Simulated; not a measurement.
MgTe (zinc blende, F-43m) at seven volumes, the unnamed program at the HSE06 level (PAW), scaled uniformly. One row is withheld.

| V (Å³/atom) | P (GPa) | gap on the k-mesh (eV) |
|---|---|---|
| 30.721 | 4.23 | 3.42 |
| 31.733 | 2.60 | 3.47 |
| 32.746 | ? | ? |
| 33.759 | -0.01 | 3.27 |
| 34.772 | -1.04 | 3.13 |
| 35.784 | -1.92 | 3.00 |
| 36.797 | -2.68 | 2.87 |

Problem. Fit the shown pressures and predict the withheld one.

Solution. P = (3/2)B₀(x^(7/2) − x^(5/2))[1 + (3/4)(B′ − 4)(x − 1)] with x = (V₀/V)^(2/3). Least squares on the six rows gives V₀ = 33.752 Å³/atom, B₀ = 37.1 GPa, B′ = 4.11. At V = 32.746, x = 1.0204 and P = 1.19 GPa. The run itself gave 1.20 GPa.

Problem. Do the same for the gap.

Solution. A parabola in y = ln(V/V₀) gives E_g = 3.27 + (-3.4)y + (-17)y² eV; at y = -0.0303 that is 3.36 eV. The run gave 3.42 eV, so one smooth curve does not hold; the edges may move to other bands or points.

Symmetry was held in the HSE06 relaxation. Spin–orbit coupling is left out wherever it is not named.

Potentials: the later of the program's two PAW sets.
